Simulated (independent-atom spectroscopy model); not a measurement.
X-ray reflectivity of MgO / Al₂O₃

Model calculation of the specular X-ray reflectivity by Parratt recursion with Névot-Croce roughness and Henke factors; no beam divergence or background; θ is the grazing angle of incidence, not 2θ. Photon energy 8047.8 eV; layers from the top.

| layer | density (g/cm³) | thickness (nm) | roughness of its top (nm) |
| --- | --- | --- | --- |
| MgO | 3.18 | 54.1 | 0.33 |
| Al₂O₃ | 3.95 | substrate | 0.73 |

```tsv
θ (°)	log₁₀ R
0.07	0.00
0.09	0.00
0.11	0.00
0.13	-0.01
0.15	-0.01
0.17	-0.01
0.19	-0.01
0.21	-0.01
0.23	-0.02
0.25	-0.03
0.27	-0.37
0.29	-1.36
0.31	-0.76
0.33	-1.71
0.35	-1.21
0.37	-1.50
0.39	-1.95
0.41	-1.62
0.43	-1.82
0.45	-2.28
0.47	-2.01
0.49	-2.03
0.51	-2.43
0.53	-2.44
0.55	-2.26
0.57	-2.45
0.59	-2.79
0.61	-2.60
0.63	-2.54
0.65	-2.81
0.67	-3.00
0.69	-2.78
0.71	-2.80
0.73	-3.10
0.75	-3.16
0.77	-2.98
0.79	-3.05
0.81	-3.33
0.83	-3.32
0.85	-3.16
0.87	-3.26
0.89	-3.53
0.91	-3.47
0.93	-3.34
0.95	-3.46
0.97	-3.70
0.99	-3.62
1.01	-3.51
1.03	-3.64
1.05	-3.85
```

The reflectivity stays below one half from 0.27° on. Away from its ends the grid shows 11 minima deeper than 0.02 in log₁₀ R, and log₁₀ R is -3.8 at 1.05°.
